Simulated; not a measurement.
A relaxation computed with an electronic-structure code, from input to last step.

```yaml
crystal:
  lattice:
    - [3.9029068041, 0.0, 0.0]
    - [0.0, 3.9029068041, 0.0]
    - [0.0, 0.0, 3.9029068041]
  atoms:
    - { symbol: Zn, position: [0.0, 0.5, 0.5] }
    - { symbol: Zn, position: [0.5, 0.0, 0.5] }
    - { symbol: Zn, position: [0.5, 0.5, 0.0] }
    - { symbol: Ag, position: [0.0, 0.0, 0.0] }
basis:
  ecutwfc: 420
kpoints:
  mp_grid: { grid: [4, 4, 4] }
hamiltonian:
  xc: pbe
scf:
  occupations: { method: gaussian, width: 0.1 }
  lower_state_search: "off"
output:
  forces: true
  stress: true
  eigenvalues: true
relax:
  adjacent_minimum: "off"
  f_tol: 0.04
  max_steps: 70
  cell: { stress_tol: 0.4 }
```

```bash
dft run input.yaml --threads 1 --pin off --max-ram 2560MiB --backend cpu --events-out ev --progress --plain --runs-dir out
```

These are results of DFT PBE, scalar-relativistic, plane waves, PAW, not measurements.

Of 4 frames 4 are shown, positions in Å and forces in eV/Å; the SCF threshold varies from step to step. Steps run on the plane waves of an earlier cell, with a Pulay correction in the pressure. The basis is chosen afresh for the last frame, the zero of the energies, and at times for earlier ones too; energy and pressure step there, also at an unchanged geometry.

```xyz
4
Lattice="3.9029 0.0000 0.0000 0.0000 3.9029 0.0000 0.0000 0.0000 3.9029" Properties=species:S:1:pos:R:3:forces:R:3 pbc="T T T" step=1 free_energy_over_end_meV_per_atom=7.52 pressure_GPa=3.72
Zn    0.0000    1.9515    1.9515    0.0000    0.0000    0.0000
Zn    1.9515    0.0000    1.9515    0.0000    0.0000    0.0000
Zn    1.9515    1.9515    0.0000    0.0000    0.0000    0.0000
Ag    0.0000    0.0000    0.0000    0.0000    0.0000    0.0000
4
Lattice="3.9510 0.0000 0.0000 0.0000 3.9510 0.0000 0.0000 0.0000 3.9510" Properties=species:S:1:pos:R:3:forces:R:3 pbc="T T T" step=2 free_energy_over_end_meV_per_atom=0.59 pressure_GPa=0.56
Zn    0.0000    1.9755    1.9755    0.0000    0.0000    0.0000
Zn    1.9755    0.0000    1.9755    0.0000    0.0000    0.0000
Zn    1.9755    1.9755    0.0000    0.0000    0.0000    0.0000
Ag    0.0000    0.0000    0.0000    0.0000    0.0000    0.0000
4
Lattice="3.9599 0.0000 0.0000 0.0000 3.9599 0.0000 0.0000 0.0000 3.9599" Properties=species:S:1:pos:R:3:forces:R:3 pbc="T T T" step=3 free_energy_over_end_meV_per_atom=0.47 pressure_GPa=0.00
Zn    0.0000    1.9799    1.9799    0.0000    0.0000    0.0000
Zn    1.9799    0.0000    1.9799    0.0000    0.0000    0.0000
Zn    1.9799    1.9799    0.0000    0.0000    0.0000    0.0000
Ag    0.0000    0.0000    0.0000    0.0000    0.0000    0.0000
4
Lattice="3.9599 0.0000 0.0000 0.0000 3.9599 0.0000 0.0000 0.0000 3.9599" Properties=species:S:1:pos:R:3:forces:R:3 pbc="T T T" step=4 free_energy_over_end_meV_per_atom=0.00 pressure_GPa=0.00
Zn    0.0000    1.9799    1.9799    0.0000    0.0000    0.0000
Zn    1.9799    0.0000    1.9799    0.0000    0.0000    0.0000
Zn    1.9799    1.9799    0.0000    0.0000    0.0000    0.0000
Ag    0.0000    0.0000    0.0000    0.0000    0.0000    0.0000
```

The start puts this composition into another compound's structure type, which needn't suit it. At the end the space group is Pm-3m (tolerance 0.05 Å).

It took 5.9 s on 1 thread of Intel(R) Xeon(R) Platinum 8488C (Sapphire Rapids), with other jobs on the host, peak memory 0.37 GiB.

The k mesh is coarse.